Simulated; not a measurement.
CrIr3:
```
CrIr3
1.0
    3.80602     0.00000     0.00000
    0.00000     3.80602     0.00000
    0.00000     0.00000     3.80602
Cr Ir
1 3
Direct
  0.00000   0.00000   0.00000
  0.00000   0.50000   0.50000
  0.50000   0.00000   0.50000
  0.50000   0.50000   0.00000
```
The run started spin-polarised and ended ferrimagnetic, with Cr opposite to Ir and a net moment of -1.38 μB per cell (↓ is the majority spin).

Relaxed with r²SCAN. Special points in fractions of this cell's reciprocal vectors: Γ (0.000, 0.000, 0.000); X (0.000, 0.500, 0.000); M (0.500, 0.500, 0.000); R (0.500, 0.500, 0.500).

Question: List the band energies nearest the Fermi level at these points for the unnamed program at the r²SCAN level (PAW).

Answer: In eV from the Fermi level; about four levels below and three above (degenerate sets whole), none deeper than 8.9 eV; points with the same levels are listed once.

| k | below | above |
|---|---|---|
| Γ ↑ | -2.72 -2.72 -2.72 -0.38 -0.38 | 1.43 2.08 2.08 2.08 |
| X ↑ | -2.47 -1.61 -1.61 -1.46 | 0.02 1.02 1.02 |
| M ↑ | -2.14 -1.25 -1.10 -1.01 | 1.42 1.42 1.90 |
| R ↑ | -0.23 -0.16 -0.16 -0.16 | 1.46 1.46 1.46 |
| Γ ↓ | -2.87 -2.87 -2.87 -0.75 -0.75 | 0.94 0.94 1.47 1.47 1.47 |
| X ↓ | -1.12 -0.92 -0.92 -0.19 | 0.44 1.45 2.25 |
| M ↓ | -0.86 -0.58 -0.58 -0.47 | 2.39 3.10 3.72 3.72 |
| R ↓ | -0.30 -0.30 -0.30 -0.19 | 1.00 1.00 1.07 1.07 1.07 |

Space group Pm-3m (Cu3Au type). The workflow started from a Materials Project entry (that database holds measured and hypothetical structures alike); the Crystallography Open Database copy checked does not list it. With Cr and Ir taken as one species the cell has the higher symmetry Fm-3m, so it may be an ordered model of a mixed-site phase. Its standing as an ambient phase is unchecked. The r²SCAN relaxation kept the cubic symmetry of its start; whether a distortion lowers the energy is not shown. Magnetic state: ferrimagnetic, chosen from 4 collinear starts compared on coarse meshes (ties went to the first, and starts can fall back to one state), not a proven ground state. Other orbital occupations within this spin state were not tried. For itinerant 3d metals, meta-GGAs of the SCAN family and hybrids are commonly reported to give too large moments. Scalar-relativistic: spin–orbit coupling is off unless named, which matters more the heavier the elements.

Potentials: the later of the program's two PAW sets.
